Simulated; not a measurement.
A run. Input:

Input:
```yaml
crystal:
  lattice:
    - [4.3307737597, 0.0, 0.0]
    - [-2.1653868799, 3.750560094, 0.0]
    - [0.0, 0.0, 7.2955439048]
  atoms:
    - { symbol: Y, position: [0.6666666667, 0.3333333333, 0.7682445253] }
    - { symbol: Y, position: [0.6666666667, 0.3333333333, 0.2376639091] }
    - { symbol: Ga, position: [0.3333333333, 0.6666666667, 0.0199654857] }
    - { symbol: Ga, position: [0.3333333333, 0.6666666667, 0.4578924963] }
    - { symbol: Ga, position: [0.0, 0.0, 0.5469091412] }
    - { symbol: Cu, position: [0.0, 0.0, 0.9693144424] }
kpoints:
  mp_grid: { grid: [11, 11, 6] }
  band_path:
    path:
      - [[0.0, 0.0, 0.0], [0.5, 0.0, 0.0], [0.3333333333, 0.3333333333, 0.0], [0.0, 0.0, 0.0], [0.0, 0.0, 0.5], [0.5, 0.0, 0.5], [0.3333333333, 0.3333333333, 0.5], [0.0, 0.0, 0.5]]  # Γ-M-K-Γ-A-L-H-A
      - [[0.5, 0.0, 0.5], [0.5, 0.0, 0.0]]  # L-M
      - [[0.3333333333, 0.3333333333, 0.5], [0.3333333333, 0.3333333333, 0.0]]  # H-K
    npoints: 12
hamiltonian:
  xc: r2scan
  pseudopotentials: { kind: paw }
scf:
  n_extra_bands: 12
  convergence: { dr2_threshold: 0.0000000001 }
  occupations: { method: gaussian, width: 0.1 }
checkpoint: { write: metal.run }
output:
  forces: true
  stress: true
  eigenvalues: true
  cutoff_correction: 700 eV
  dos:
    e_range: [-15.0, 12.0]
    de: 0.05
    nscf_kmesh: { grid: [17, 17, 9] }
    projected: { site_lists: { cell: [Cu, Ga, Y] } }
```

Output (shortened):

```
Pseudopotential: Y, paw, valence charge 11
Pseudopotential: Ga, paw, valence charge 13
Pseudopotential: Cu, paw, valence charge 19
Functional definition: r2SCAN
Crystal: 6 atoms, lattice volume = 118.500 Å³
Basis set: ecut = 500 eV, 2997 PW (Γ), exchange–correlation on 128×128×216 points (64 copies of the dense FFT grid, shifted against one another)
Bands: 52, of which v1, the nominal top of the filled ones, is band 40 counted from 1 (39 counted from 0)
Symmetry: 6 space group operations
Space group: P3m1 (ITA 156), of the structure as read, at distance tolerance 4.9e-5 Å
k-points: 84 of 726 (time reversal used)
SCF iter   1: F=—  HF=-25725.605397 eV  |F-HF|=—  |Δ(HF+E_count)|=         —  Δρ=2.19e-2  dr2=5.97e-1  dr2_τ=1.50e-2  ethr=1.77e-3  ⟨swp⟩=5.9  Hψ=15072  notcnv=0  defer=28
preconditioner: auto → Kerker (q_TF=auto, 2.555 Å⁻¹)
SCF iter   2: F=—  HF=-25725.666143 eV  |F-HF|=—  |Δ(HF+E_count)|=   6.07e-2  Δρ=1.79e-2  dr2=2.32e-1  dr2_τ=2.86e-3  ethr=7.47e-4  ⟨swp⟩=2.0  Hψ=8908  notcnv=0  defer=421
SCF iter   3: F=—  HF=-25725.618601 eV  |F-HF|=—  |Δ(HF+E_count)|=   4.75e-2  Δρ=7.29e-3  dr2=1.30e-1  dr2_τ=2.94e-4  ethr=2.90e-4  ⟨swp⟩=2.0  Hψ=7893  notcnv=0  defer=421
SCF iter   4: F=—  HF=-25725.602491 eV  |F-HF|=—  |Δ(HF+E_count)|=   1.61e-2  Δρ=2.57e-3  dr2=2.54e-2  dr2_τ=1.74e-4  ethr=1.62e-4  ⟨swp⟩=1.0  Hψ=5044  notcnv=0  defer=417
SCF iter   5: F=—  HF=-25725.599535 eV  |F-HF|=—  |Δ(HF+E_count)|=   2.96e-3  Δρ=2.39e-3  dr2=7.15e-3  dr2_τ=6.13e-5  ethr=3.18e-5  ⟨swp⟩=2.1  Hψ=5123  notcnv=0  defer=417
SCF iter   6: F=—  HF=-25725.599618 eV  |F-HF|=—  |Δ(HF+E_count)|=   8.23e-5  Δρ=1.25e-3  dr2=2.99e-3  dr2_τ=1.75e-5  ethr=8.93e-6  ⟨swp⟩=2.0  Hψ=4901  notcnv=0  defer=417
SCF iter   7: F=—  HF=-25725.599435 eV  |F-HF|=—  |Δ(HF+E_count)|=   1.82e-4  Δρ=5.09e-4  dr2=3.30e-4  dr2_τ=2.04e-6  ethr=3.74e-6  ⟨swp⟩=2.0  Hψ=4789  notcnv=0  defer=417
SCF iter   8: F=—  HF=-25725.599431 eV  |F-HF|=—  |Δ(HF+E_count)|=   4.24e-6  Δρ=1.27e-4  dr2=1.89e-5  dr2_τ=1.88e-7  ethr=4.13e-7  ⟨swp⟩=2.0  Hψ=5461  notcnv=0  defer=417
SCF iter  16: F=-25725.599411 eV  HF=-25725.599411 eV  |F-HF|=2.91e-11  |Δ(HF+E_count)|=  1.09e-10  Δρ=2.08e-7  dr2=8.91e-11  dr2_τ=6.42e-13  ethr=1.00e-12  ⟨swp⟩=9.4  Hψ=16820  notcnv=0
SCF 1 converged in 16 iterations: F = -25725.599411 eV  dr2 = 8.91e-11
NSCF: frozen V_eff on 111 k-points
NSCF: frozen V_eff on 261 k-points
SCF converged after 16 iterations
Free energy (F): -25725.599411 eV
Harris-Foulkes:  -25725.599411 eV  (|F-HF|=2.91e-11)
Internal energy: -25725.594180 eV  (E = F + TS)
E sigma→0 (E₀):  -25725.596796 eV
Entropy (-TS):   -0.005231 eV (-0.872 meV/atom)
Estimated correction to a cutoff of 700 eV: -0.007481 eV
Fermi energy:    11.686156 eV
--- Per-component energies (eV) ---
  E_band       = -742.025908
  E_kinetic    = 1258.673012
  E_local      = -12120.293618  (includes V_loc(G=0)·N_el)
  E_nonlocal   = 1762.173467
  E_hartree    = 5455.652906
  E_xc         = -611.614354
  E_vxc        = -754.702698  (∫ρ·V_xc dr)
  E_paw        = -13360.243052  (= ΣΔE_a)
  E_vpaw       = -1842.726583  (= ΣTr[D̂ρ^β])
  E_aug_tail   = 0.000034  (compensation charges beyond the density's cutoff)
  E_vtau       = 43.545187  (kinetic-family band-sum trace: ∫τ·v_τ [+ j·A + Jᵃ·Aᵃ] dr)
  E_ewald      = -8107.374351
  E_core_change = -2.568224  (= ΣΔE_core)
  E_smearing   = -0.005231  (= −TS)
  E_closure    = 0.000000  (closes the sum)
  Σ components = -25725.599411   (vs F -25725.599411, Δ=0.00e0)
  [band-id]    e_kinetic+e_local+e_nonlocal+2·e_hartree+e_vxc+e_vpaw+e_augmentation_tail+e_vtau = -742.025385   (vs E_band -742.025908, Δ=5.23e-4)
--- Forces (eV/Å), atoms counted from 1 ---
  atom   1  Y      0.00000000     0.00000000    -0.00013538
  atom   2  Y      0.00000000     0.00000000     0.00015425
  atom   3  Ga     0.00000000     0.00000000    -0.00099830
  atom   4  Ga     0.00000000     0.00000000     0.00003775
  atom   5  Ga     0.00000000     0.00000000     0.00017384
  atom   6  Cu     0.00000000     0.00000000     0.00077011
  max |Σ_I F_I| component: 2.27e-6 eV/Å
--- Stress (GPa, compression-positive) ---
        0.005722       0.000000       0.000000
        0.000000       0.005722       0.000000
        0.000000       0.000000      -0.008583
  P = ⅓ Tr σ = 0.0010 GPa (0.010 kbar)
--- Band table (eV; the first three rows and the last of 84) ---
  k-point 0: bands = ["-105.0813", "-60.9100", "-60.9100", "-60.8431", "-32.5517", "-32.4612", "-12.0923", "-11.8956", "-11.8956", "-11.8025", "-11.8025", "-11.7407", "-3.7973", "-3.7973", "-3.7509", "-3.7509", "-3.7049", "-3.5339", "-3.5078", "-3.5078", …
  k-point 1: bands = ["-105.0813", "-60.9100", "-60.9100", "-60.8431", "-32.5514", "-32.4615", "-12.0755", "-11.8948", "-11.8948", "-11.8033", "-11.8033", "-11.7589", "-3.7973", "-3.7973", "-3.7508", "-3.7508", "-3.7045", "-3.5339", "-3.5076", "-3.5076", …
  k-point 2: bands = ["-105.0813", "-60.9100", "-60.9100", "-60.8431", "-32.5509", "-32.4620", "-12.0341", "-11.8932", "-11.8932", "-11.8050", "-11.8050", "-11.8030", "-3.7974", "-3.7974", "-3.7507", "-3.7507", "-3.7039", "-3.5338", "-3.5074", "-3.5074", …
  k-point 83: bands = ["-105.0813", "-60.9100", "-60.9100", "-60.8431", "-32.5460", "-32.4576", "-11.9864", "-11.9626", "-11.9429", "-11.8755", "-11.8576", "-11.8146", "-3.9014", "-3.7878", "-3.7742", "-3.6901", "-3.6602", "-3.5817", "-3.5300", "-3.4768", …
```

Cost: very roughly 4 core-minutes on shared cores.

The workflow started from a Materials Project entry (that database holds measured and hypothetical structures alike); the Crystallography Open Database copy checked does not list it. With Ga and Cu taken as one species the cell has the higher symmetry P-3m1, so it may be an ordered model of a mixed-site phase. Its standing as an ambient phase is unchecked. The cell was relaxed with r²SCAN under the symmetry of its start; whether a distortion lowers the energy is not shown. The run is not spin-polarised. Spin–orbit coupling is left out wherever it is not named.

Potentials: the later of the program's two PAW sets.

The program is a plane-wave DFT code.
